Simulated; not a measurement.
## Sr5Ru2N6: Coordination and 87Sr quadrupole coupling

Cell: a Materials Project structure (computed, not necessarily an observed phase), taken as it stands.

Space group C2/c (No. 15); a = 10.5144, b = 6.8980, c = 13.2934 Å, β = 102.58°.

```csv
site,Wyckoff,site symmetry,x,y,z
Sr1,8f,1,0.5634,0.2387,0.4986
Sr5,8f,1,0.1589,0.8999,0.2177
Sr9,4e,2,0.5000,0.8833,0.2500
Ru,8f,1,0.7690,0.1004,0.0584
N15,8f,1,0.9447,0.0475,0.1240
N19,8f,1,0.6475,0.0434,0.1424
N23,8f,1,0.2918,0.9631,0.0794
```

One atom of each set is listed; the run and its k-mesh use a cell of 26 atoms with edges of 6.29, 6.29, 13.29 Å.

Level of theory: DFT, PBE, plane waves and PAW, scalar-relativistic, collinear spin, 420 eV cutoff, Γ-centred 6×6×3 k-points, Fermi–Dirac smearing 0.05 eV. Start moments as typed (μB): 2 on each Ru, none on the rest.

Q(87Sr) = 305.0 mb.

Problem. Rank these Sr sites by |C_Q|, smallest first.
A. Sr1: 6 N at 2.67–3.17 Å; also 4 Ru at 3.17–3.54 Å, 1 Sr at 3.47 Å, 1 N at 3.55 Å
B. Sr5: 5 N at 2.54–2.77 Å
C. Sr9: 6 N at 2.58–2.84 Å

Solution. C (35.3 MHz, η = 0.44), A (46.3 MHz, η = 0.54), B (57.6 MHz, η = 0.46).

The largest force is 0.4 eV/Å, so the atoms aren't at the calculated equilibrium and relaxing them would move these values. The run finds no gap above 0.1 eV (a metal, or nearly one), so the gradients can move by 10 % or more with the k-mesh. Without spin–orbit coupling (the program notes it for Sr) the gradients can shift by some per cent, and by up to a factor of two, as the program warns. Semilocal functionals make gaps too small and can close them, so the real compound need not be a metal. The start moments die out, and the run ends without spin.

Cost: a run of the calculation behind this (26 atoms in its input) took 14 min of wall time on 2 threads of Arm Neoverse N1, with a peak memory of 3.2 GiB. Command: `dft run input.yaml --threads 2 --pin off --max-ram 5120MiB --backend cpu --events-out ev --progress --plain --runs-dir out`. The host was shared, so the time is rough. The program was a development build.
